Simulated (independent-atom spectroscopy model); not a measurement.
## X-ray reflectivity of Pd / SrTiO₃

Model calculation of the specular X-ray reflectivity by Parratt recursion with Névot-Croce roughness and Henke factors; no beam divergence or background; θ is the grazing angle of incidence, not 2θ. Photon energy 10000 eV; layers from the top.

| layer | density (g/cm³) | thickness (nm) | roughness of its top (nm) |
| --- | --- | --- | --- |
| Pd | 11.3 | 5.4 | 0.8 |
| SrTiO₃ | 5.12 | substrate | 0.65 |

(θ (°), log₁₀ R): (0.100, -0.02), (0.150, -0.03), (0.200, -0.04), (0.250, -0.08), (0.300, -0.28), (0.350, -0.46), (0.400, -0.68), (0.450, -0.92), (0.500, -1.21), (0.550, -1.54), (0.600, -1.93), (0.650, -2.40), (0.700, -3.00), (0.750, -3.63), (0.800, -3.52), (0.850, -3.28), (0.900, -3.18), (0.950, -3.19), (1.000, -3.26), (1.050, -3.40), (1.100, -3.59), (1.150, -3.83), (1.200, -4.15), (1.250, -4.57), (1.300, -5.18), (1.350, -6.47), (1.400, -6.15), (1.450, -5.52), (1.500, -5.31), (1.550, -5.26), (1.600, -5.30), (1.650, -5.40), (1.700, -5.56), (1.750, -5.77), (1.800, -6.03), (1.850, -6.36), (1.900, -6.75), (1.950, -7.20), (2.000, -7.55), (2.050, -7.56), (2.100, -7.48), (2.150, -7.44), (2.200, -7.48), (2.250, -7.57), (2.300, -7.71), (2.350, -7.89), (2.400, -8.11), (2.450, -8.35), (2.500, -8.62), (2.550, -8.90)

The reflectivity stays below one half from 0.35° on. Away from its ends the grid shows 3 minima deeper than 0.02 in log₁₀ R, and log₁₀ R is -8.9 at 2.55°.
